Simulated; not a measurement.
## CrN$_{2}$: computed property card

CrN2:
```
CrN2
1.0
    3.85473     0.00000     0.00000
    0.00000     4.74382     0.00000
    0.00000     0.00000     2.73862
Cr N
2 4
Direct
  0.50000   0.50000   0.50000
  0.00000   0.00000   0.00000
  0.63537   0.08968   0.50000
  0.36463   0.91032   0.50000
  0.13537   0.41032   0.00000
  0.86463   0.58968   0.00000
```
The run is spin-polarised; directions of the spins, atom by atom: ↑ ↑ 0 0 0 0.

Space group Pnnm (No. 58); conventional cell a = 3.8547 Å, b = 4.7438 Å, c = 2.7386 Å, α = 90.00°, β = 90.00°, γ = 90.00°.

Method: PBEsol (plane waves, PAW). Geometry: relaxed at this level of theory. Other levels are named where they apply.

### Cell and energy

```yaml
volume_per_atom: 8.35 Å³
density: 5.31 g/cm³
Formation energy from the elements (no fitted shifts): -0.18 eV/atom
```

### Electronic structure

```yaml
electronic_character: metallic (no gap)
Density of states at the Fermi level: 0.17 states/eV per atom (mean over ±0.08 eV)
```

### Magnetism

```yaml
magnetic_order: ferromagnetic
net_moment: 0.69 μB per atom
```

### Mechanics

```yaml
Bulk modulus (Birch–Murnaghan fit): 2560 kbar
Pressure derivative B′: 5.0
```

The workflow started from a Materials Project entry (that database holds measured and hypothetical structures alike); the Crystallography Open Database copy checked does not list it. Its standing as an ambient phase is unchecked. The cell was relaxed with PBEsol under the symmetry of its start; whether a distortion lowers the energy is not shown. Spin order of the final state: ferromagnetic, chosen from 5 collinear starts compared on coarse meshes (ties went to the first, and starts can fall back to one state), not a proven ground state. No Hubbard U is applied. Point labels and valley counts follow the cell and symmetry of the run, lower than the named group. The references are the lowest solids computed at this level, not always the standard phases (solids in place of the gases).

Potentials: the later of the program's two PAW sets.
